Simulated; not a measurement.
CaSi2:
```
CaSi2
1.0
    1.91054     1.10305     9.80088
   -1.91054     1.10305     9.80088
    0.00000    -2.20610     9.80088
Ca Si
2 4
Direct
  0.92044   0.92044   0.92044
  0.07956   0.07956   0.07956
  0.65301   0.65301   0.65301
  0.34699   0.34699   0.34699
  0.18306   0.18306   0.18306
  0.81694   0.81694   0.81694
```

Relaxed with LDA. Special points in fractions of this cell's reciprocal vectors: Γ (0.000, 0.000, 0.000); T (0.500, 0.500, 0.500); H2 (0.825, 0.175, 0.500); H0 (0.500, -0.175, 0.175); L (0.500, 0.000, 0.000); S0 (0.338, -0.338, 0.000); S2 (0.662, 0.000, 0.338); F (0.500, 0.000, 0.500).

### Question
List the band energies nearest the Fermi level at these points for the unnamed program at the LDA level (PAW).

### Answer
In eV from the Fermi level; about four levels below and three above (degenerate sets whole), none deeper than 8.9 eV; points with the same levels are listed once.

| k | below | above |
|---|---|---|
| Γ | -1.65 -1.65 -0.77 -0.77 | 0.91 1.06 1.06 |
| T | -0.83 -0.83 -0.54 -0.45 | 1.28 1.28 1.39 |
| H2 | -2.50 -2.38 -1.97 -1.91 | 0.37 1.59 2.16 |
| L | -2.30 -1.74 -1.47 -0.33 | 0.46 0.79 2.47 |
| S0 | -2.47 -2.41 -1.94 -1.93 | 0.35 1.61 2.10 |
| F | -2.28 -2.07 -1.71 -0.47 | 0.56 1.85 2.05 |

Space group R-3m. The workflow started from a Materials Project entry (that database holds measured and hypothetical structures alike); the Crystallography Open Database copy checked does not list it. COD files the formula under space group No. 164, so this cell is another polymorph or a model. Its standing as an ambient phase is unchecked. Symmetry was held in the LDA relaxation; of distortions, only those at the zone centre were tested.

Potentials: the later of the program's two PAW sets.
